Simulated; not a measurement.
Rb3OCl (Pm-3m) from a database of computed structures, relaxed with r2SCAN: space group Pm-3m (No. 221), cubic; a = 5.428 Å in the conventional setting, 31.99 Å³ an atom. Around Rb lie 2 O at 2.71 Å and 4 Cl at 3.84 Å; around Cl lie 12 Rb at 3.84 Å; around O lie 6 Rb at 2.71 Å. The cell was then strained (x, y and z are the cube axes), with the atoms relaxed again; stress is positive in compression. Calculated for a static, non-magnetic cell.

- Epitaxial strain of +1.18 % in the (001) plane: the free normal strain is -0.24 % and the in-plane stress changes by -0.56 GPa.
- In that film r2SCAN's threefold valence top at Γ splits as 1+2 from the top, by 0.072 eV.

Task: What do the film's normal strain and stress say about the elastic constants?

Result: ε⊥/ε∥ = (-0.0024)/(+0.0118) = -0.20, which linear elasticity sets to −2C₁₂/C₁₁. The biaxial modulus is M = −Δσ/ε∥ = 47 GPa.

Task: How much elastic energy does the film store, with 31.99 Å³ an atom?

Result: u = M ε∥² = −Δσ ε∥ = +0.56 × (+0.0118) = 0.0066 GPa, and 1 GPa Å³ is 6.2415 meV: 1.32 meV an atom. The total energies of the two runs differ by 1.20 meV an atom.

Task: Extract the shear deformation potential b.

Result: Without spin-orbit coupling the splitting is 3|b| |ε_zz − ε_xx| = 3|b| × 0.0142, so |b| = 0.072/0.0426 = 1.69 eV.

Run times: of two timed runs behind this (r2SCAN single point; inputs of 5 atoms), the shorter needed 4 s of wall time and the longer 7.8 s, on 4 threads of Arm Neoverse V1. Launch command: `dft run input.yaml --threads 4 --pin off --max-ram 4608MiB --backend cpu --events-out ev --progress --plain --runs-dir out`. The hosts were shared, so the times are rough. The program was a development build.
